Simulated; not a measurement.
Starting cell, YN (rock salt):

```
CELL_PARAMETERS angstrom
      0.00000     4.90605     4.90605
      2.45302     0.00000     2.45302
      2.45302     2.45302     0.00000
ATOMIC_POSITIONS crystal
  N  0.00000 0.00000 0.00000
  N  0.50000 0.00000 0.00000
  Y  0.25000 0.50000 0.50000
  Y  0.75000 0.50000 0.50000
```

Scan: atom 1 (N, nearest neighbour Y at 2.453 Å; its periodic images, 3.5 Å or more away, move with it) is displaced along Cartesian [111], direction (0.577, 0.577, 0.577) in Cartesian axes, by s. The other atoms stay.

The numbers are results of PBE (plane waves to 420 eV, PAW, scalar-relativistic), not measurements. k mesh 9×9×9 (Γ-centred), Fermi-Dirac smearing 0.05 eV. Stress and pressure are positive under compression. F∥ is the force on the atom along that direction. The PAW data are the program's earlier set. YN is run without spin polarisation. YN was relaxed with its symmetry unable to fall.

```csv
s (Å),F∥ (eV/Å),P (GPa)
-0.490,2.444,5.57
-0.392,1.952,?
-0.294,1.440,?
-0.196,0.933,0.88
-0.098,0.452,?
0.000,0.000,0.01
0.098,-0.452,?
0.196,-0.933,0.88
0.294,-1.440,?
0.392,-1.952,?
0.490,-2.444,5.57
```

Problem. What belongs in the gaps?

Solution. 
- -0.392, P (GPa): 3.59
- -0.294, P (GPa): 2.01
- -0.098, P (GPa): 0.22
- 0.098, P (GPa): 0.22
- 0.294, P (GPa): 2.01
- 0.392, P (GPa): 3.59

(For displaced atoms, the force is minus the slope of the energy, and its curvature is a force constant, which sets phonon frequencies.)
